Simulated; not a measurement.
PbS (nearly rock salt, R3m), r²SCAN in a plane-wave PAW code. The conduction-band minimum lies at L, with 3 equivalent valleys, 0.692 eV above the valence-band maximum. A fourth valley at T, which is equivalent to them in ideal rock salt, lies at 0.693 eV. Second derivatives d²E/dk² of the lowest band at one valley (eV·Å²), along Cartesian directions:

| direction | d²E/dk² |
|---|---|
| [100] | 45.44 |
| [010] | 41.74 |
| [001] | 45.02 |
| [110] | 43.58 |
| [101] | 45.17 |
| [011] | 44.60 |

### Question
Find the principal effective masses, the density-of-states mass and the conductivity mass.

### Answer
Off-diagonal terms follow from H_xy = H[110] − (H_xx + H_yy)/2, and m*/mₑ = 7.620 eV·Å² over each eigenvalue: 0.17, 0.17, 0.18. One valley's DOS mass (m₁m₂m₃)^(1/3) = 0.17, conductivity mass 3/(Σ 1/mᵢ) = 0.17 mₑ.

### Question
What effective density of states Nc do the three valleys at L alone give at 300 K, if parabolic?

### Answer
Nc = 2.509e19 × 3 × (0.17)^(3/2) ≈ 5.3e18 cm⁻³. The valley at T is so close in energy that it fills almost equally at 300 K, so the full Nc must count four valleys and is larger.

The cell lies within 0.08 Å of space group Fm-3m (rock salt), so the lower symmetry may be a remainder of the relaxation. The cell was relaxed with r²SCAN under the symmetry of its start. Spin–orbit coupling is left out wherever it is not named.

Potentials: the later of the program's two PAW sets.

Edges and masses are those of Kohn–Sham bands, whose gap is no quasiparticle gap.
